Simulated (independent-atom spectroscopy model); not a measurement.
Data sheet for MnSO₄ from an independent-atom model

Density 3.456 g/cm³ (from a cell in the Crystallography Open Database); formula mass 151 g/mol; mass fractions Mn 36.4 %, S 21.2 %, O 42.4 %.

**X-ray optical constants.** With n = 1 − δ + iβ, δ and β are computed by summing Henke factors over the formula unit; they are rough near edges. The attenuation length counts photoabsorption alone, and no critical angle is given where β exceeds 0.3 δ.

```
hν (eV)          δ          β  attenuation length (μm)  critical angle (°)
  91.84  4.380e-02  1.920e-02                   0.0559                   –
    277  6.216e-03  2.145e-03                    0.166                   –
 1253.6  4.399e-04  8.283e-05                    0.950                1.70
 1486.7  3.144e-04  4.500e-05                     1.47                1.44
   2560  1.026e-04  1.114e-05                     3.46               0.821
 6403.8  1.624e-05  3.605e-07                     42.7               0.327
   7470  1.235e-05  6.763e-07                     19.5               0.285
  21800  1.467e-06  1.151e-08                      393              0.0982
22162.9  1.420e-06  1.078e-08                      413              0.0965
```

The total electron density is 1.01 per Å³.

**X-ray fluorescence.** Calculated with the Sherman equation for a thick sample under monochromatic light: primary fluorescence only, ideal detector. Only a fixed set of main lines is modelled (Kα, Kβ; from Sc Lℓ, Lη, Lα, Lβ1-4,6,15, Lγ1-3; from Gd Mα and Mβ, which are rough), and Siegbahn partners within 80 eV are merged at their weighted mean. Lines under 1 keV or 0.3 % are left out.

Conditions: 17.479 keV photons, incidence 45°, take-off 45° from the surface.

```
energy (keV)  assignment  relative intensity  depth (μm)
       2.307     S Kα1,2                0.78         3.3
       5.895    Mn Kα1,2               100.0          20
       6.490    Mn Kβ1,3                16.8          25
```

The depth is the 1/e sampling depth of each line in this geometry.

**Photon attenuation.** Computed as the mass-weighted sum of elemental attenuation coefficients from the Elam tables.

```csv
hν (keV),μ/ρ (cm²/g),half-value layer (mm),photo (%),coherent (%),incoherent (%)
8.048,122.6,0.0164,99.2,0.7,0.1
10,68.24,0.0294,98.9,1.0,0.2
17.48,14.58,0.138,96.8,2.3,0.9
59.54,0.5617,3.57,65.1,8.6,26.3
94.3,0.2494,8.04,35.4,8.5,56.0
140.5,0.1645,12.2,15.6,6.2,78.3
146,0.1597,12.6,14.2,5.9,79.9
219,0.1245,16.1,5.3,3.5,91.3
511,0.08463,23.7,0.7,1.0,98.3
661.7,0.07527,26.6,0.4,0.7,98.9
```

**Photoelectron survey.** Peak areas are calculated for a homogeneous solid (computed cross sections, dipole angular factors, TPP-2M paths, tabulated binding energies of the elements, no chemical shifts). The TPP-2M gap parameter is set to 0, which shortens the paths if the solid is an insulator. At this photon energy non-dipole terms are ignored and TPP-2M is extrapolated. Listed are full shells bound by more than 14 eV, with kinetic energy above 150 eV and area above 1 % of the strongest (a doublet is listed only if both partners pass the cuts on binding and kinetic energy, and then whole if its stronger partner passes 1 %); Auger lines and the 2s levels of N, O and F are left out, and shallow levels are bands in real solids.

Conditions: photon energy 2984.3 eV, 54.7° between source and analyser.

```csv
binding energy (eV),assignment,relative intensity
47.2,Mn 3p,14.6
82.3,Mn 3s,11.3
162.5,S 2p3/2,7.8
163.6,S 2p1/2,4.0
230.9,S 2s,19.7
532.0,O 1s,100.0
638.7,Mn 2p3/2,69.0
649.9,Mn 2p1/2,36.1
769.1,Mn 2s,62.8
2472.0,S 1s,91.2
```
